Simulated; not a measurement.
ErAg:
```xyz
2
Lattice="3.5947 0.0000 0.0000 0.0000 3.5947 0.0000 0.0000 0.0000 3.5947" Properties=species:S:1:pos:R:3 pbc="T T T"
Er     1.7974     1.7974     1.7974
Ag     0.0000     0.0000     0.0000
```
The run started spin-polarised and ended ferromagnetic, with 2.86 μB per cell.

Relaxed with r²SCAN.

Problem. Which orbitals make up the states near the Fermi level at the r²SCAN level (PAW)?

Solution. Within 0.5 eV of the Fermi level: Er 4f 71 %, Er 5d 20 %. Projections are on Löwdin-orthogonalised atomic valence shells; empty p or d shells of many metals are not among them.

Problem. Tabulate the density of states.

Solution. States/eV per cell of 2 atoms, in 0.25 eV bins, energy from the Fermi level.

```csv
E (eV),total,Er 4f,Ag 4d,Er 5d
-7.15,0.00,0.00,0.00,0.00
-6.90,0.04,0.00,0.00,0.00
-6.65,0.11,0.00,0.00,0.00
-6.40,0.17,0.00,0.00,0.01
-6.15,0.25,0.00,0.02,0.02
-5.90,3.41,1.00,1.89,0.19
-5.65,17.60,9.23,7.15,0.58
-5.40,14.09,1.58,11.57,0.63
-5.15,12.56,0.74,11.32,0.34
-4.90,3.31,0.12,2.88,0.12
-4.65,2.35,0.18,1.88,0.09
-4.40,15.58,14.70,0.55,0.10
-4.15,1.02,0.50,0.18,0.11
-3.90,0.54,0.06,0.09,0.14
-3.65,0.67,0.13,0.08,0.18
-3.40,9.81,9.14,0.13,0.25
-3.15,7.09,6.37,0.18,0.25
-2.90,0.89,0.10,0.11,0.34
-2.65,1.01,0.04,0.14,0.49
-2.40,1.01,0.02,0.14,0.55
-2.15,0.61,0.01,0.06,0.36
-1.90,0.43,0.01,0.03,0.26
-1.65,0.40,0.00,0.03,0.23
-1.40,0.47,0.01,0.03,0.28
-1.15,0.82,0.01,0.04,0.56
-0.90,1.23,0.03,0.06,0.87
-0.65,1.44,0.07,0.07,0.96
-0.40,1.51,0.16,0.08,0.92
-0.15,1.36,0.35,0.06,0.72
0.10,5.57,4.66,0.08,0.63
0.35,7.34,6.21,0.06,0.80
0.60,1.68,0.28,0.06,1.08
0.85,2.79,0.11,0.13,2.24
1.10,2.28,0.04,0.10,1.95
1.35,0.64,0.01,0.02,0.53
1.60,0.77,0.00,0.03,0.62
1.85,1.62,0.00,0.05,1.32
2.10,1.93,0.01,0.05,1.56
2.35,1.71,0.01,0.04,1.38
2.60,1.65,0.00,0.04,1.32
2.85,1.83,0.00,0.04,1.41
3.10,1.65,0.00,0.04,1.23
3.35,1.48,0.00,0.04,1.06
3.60,1.41,0.00,0.04,0.98
3.85,1.70,0.00,0.06,1.25
4.10,2.08,0.00,0.07,1.64
4.35,2.19,0.00,0.07,1.71
4.60,1.75,0.00,0.04,1.33
4.85,1.11,0.00,0.02,0.86
```

Space group Pm-3m (CsCl type). The first step of the workflow began from a Materials Project structure, measured or hypothetical; the Crystallography Open Database files this formula in space group No. 221, but the cells were not matched. Its standing as an ambient phase is unchecked. Symmetry was held in the r²SCAN relaxation; whether a distortion lowers the energy is not shown. Magnetic state: ferromagnetic, the only order run, not a proven ground state. Caveat: open 4f shells can settle in a state that is not the lowest. Other orbital occupations within this spin state were not tried. No Hubbard U is applied. Scalar-relativistic: spin–orbit coupling is off unless named, which matters more the heavier the elements.

Potentials: the later of the program's two PAW sets.
